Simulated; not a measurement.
A scan (energy against volume; even scaling of the relaxed cell, symmetry kept) gave these values. Calculation: PBEsol (plane waves to 420 eV, PAW, scalar-relativistic).

- Bulk modulus B₀ (third-order Birch-Murnaghan fit): 129 GPa
- Pressure derivative B₀′ (fit): 3.4
- Equilibrium volume of the fit: 10.77 Å³/atom

Problem. Of these crystals, all scanned alike, which one is it?
A. TiBe₂ (cubic Laves, MgCu2 type)
B. Nb₄GaSe₈ (space group F-43m)
C. Os (fcc, Cu type)
D. Hf₃N₄ (space group Fd-3m)

Solution. A, TiBe₂ (cubic Laves, MgCu2 type). The others have, for the bulk modulus: Nb4GaSe8 77.4 GPa, Hf3N4 227 GPa, Os 423 GPa

All were relaxed with their symmetry unable to fall. Hf3N4 is run without spin polarisation. Nb4GaSe8 is run without spin polarisation. Os is run without spin polarisation. Spin-orbit coupling is left out. The fcc cell of Os isn't its ambient form, which is hcp (space group No. 194). This structure of Hf3N4 comes from the Materials Project and wasn't matched to a measured cell, so whether it has been observed is unchecked; the measured ambient cells at hand have space group No. 220. This structure of TiBe2 comes from the Materials Project and wasn't matched to a measured cell, so whether it has been observed is unchecked. TiBe2 is run without spin polarisation.

(A scan under strain: stresses follow from slopes of the energy per volume, elastic moduli from its curvatures.)
